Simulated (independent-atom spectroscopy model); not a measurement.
## Ion backscattering of NdAl₄Co

Material: NdAl₄Co, density 4.925 g/cm³ (from a DFT-relaxed cell). Simulated ion backscattering from a thin film (Rutherford cross sections with L'Ecuyer screening, mean atomic weights, no energy loss or resonances); ideal resolution, and atoms about as light as the ion give no peak.

Conditions: 2 MeV ⁷Li ions, scattering angle 150°.

```
energy (keV)  assignment  relative intensity  kinematic factor  cross section (b/sr)
         740          Al                16.9            0.3699                 0.499
        1280          Co                20.1            0.6398                  2.37
        1668          Nd               100.0            0.8339                  11.8
```

Q: How do the shares of the listed intensity compare with the atomic fractions?

A: Nd: 73.0 % of the intensity, 16.7 % of the atoms; Co: 14.6 % of the intensity, 16.7 % of the atoms; Al: 12.4 % of the intensity, 66.7 % of the atoms. The Rutherford cross section grows roughly as Z².
